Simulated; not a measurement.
FSi2, diamond (111) sheet of 2 bilayers layer, relaxed and computed with two functionals (plane waves, PAW).

| functional | a (Å) | thickness (Å) | gap (eV) | IP (eV) |
|---|---|---|---|---|
| PBE | [?] | [?] | [?] | [?] |
| r²SCAN+D4 | 3.867 | 7.05 | 1.30 | 6.61 |

What belongs in the gaps?


- PBE, a (Å): 3.903
- PBE, thickness (Å): 7.10
- PBE, gap (eV): 1.13
- PBE, IP (eV): 6.54

All cells were relaxed under the symmetry of their starts (and spin orders); stability against distortions was not tested throughout. Constructed layers (a layer type filled with these elements): FSi2, diamond (111) sheet of 2 bilayers layer; FSi2, diamond (111) sheet of 2 bilayers layer.

Potentials: the later of the program's two PAW sets.

The program is a plane-wave DFT code.
